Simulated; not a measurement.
**Magnetic orders of MnCo**

Theory: DFT PBE, scalar-relativistic, plane waves, PAW.

```cif
data_structure
_symmetry_space_group_name_H-M 'P 1'
_symmetry_Int_Tables_number 1
_cell_length_a 2.8536
_cell_length_b 2.8536
_cell_length_c 2.8536
_cell_angle_alpha 90.000
_cell_angle_beta 90.000
_cell_angle_gamma 90.000
_cell_volume 23.24
loop_
_atom_site_label
_atom_site_type_symbol
_atom_site_fract_x
_atom_site_fract_y
_atom_site_fract_z
_atom_site_occupancy
Mn1 Mn 0.00000 0.00000 0.00000 1
Co1 Co 0.50000 0.50000 0.50000 1
```

```
plane-wave cutoff                               : 420 eV
Γ-centred k-mesh                                : 14×14×14
occupation rule                                 : Gaussian smearing, 0.1 eV
list of starting moments (μB, in atom order)    : 4 3
check for lower electronic states after the SCF : off
```

Each order was relaxed in cell and atoms. Signs run over the atoms with starting moments. Site moments are spin moments in atom-centred spheres that scale with the neighbour distance. The states are those that the runs reached from these starts; a lower one can exist.

```json
{"start": "no spin", "ends": "non-magnetic", "energy above lowest (meV/atom)": "413", "site moments (μB)": "none over 0.05", "gap on mesh (eV)": "metal", "volume (Å³/atom)": "10.72"}
{"start": "ferromagnetic", "ends": "ferromagnetic", "energy above lowest (meV/atom)": "0.00", "site moments (μB)": "Mn +2.77, Co +1.25", "gap on mesh (eV)": "metal", "volume (Å³/atom)": "11.61"}
{"start": "ferrimagnetic in the cell, signs +-", "ends": "ferromagnetic", "energy above lowest (meV/atom)": "0.00", "site moments (μB)": "Mn +2.77, Co +1.25", "gap on mesh (eV)": "metal", "volume (Å³/atom)": "11.61"}
```

Cost: 3 runs of about 1.8 core-minutes in all, on Arm Neoverse V2 (shared hosts).